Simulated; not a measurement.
In plane-wave PAW r²SCAN, ZnSnO3 in the trigonal phase (R3c; Zn on 6a, Sn on 6a, O on 18b) relaxes to a = 5.270 Å, c = 14.021 Å. Sn has 6 nearest neighbours from 2.04 Å (octahedral). Its formation energy from the elements is -1.72 eV/atom, with no fitted shifts.

It is gapped at this level: 2.00 eV (direct). The valence maximum lies at Γ and the conduction minimum at Γ. HSE06 on the same cell gives 3.14 eV. Gap from r²SCAN with spin–orbit coupling: 1.99 eV. Electrons at the band edge weigh 0.22 mₑ (isotropic).

The bulk modulus is 191 GPa. Bader charges are Zn +1.35, Sn +2.59, O -1.31 e.

The r²SCAN relaxation kept the symmetry of its start. The references are the lowest solids computed at this level, not always the standard phases (solids in place of the gases). Scalar-relativistic: spin–orbit coupling is off unless named, which matters more the heavier the elements.

Potentials: the later of the program's two PAW sets.
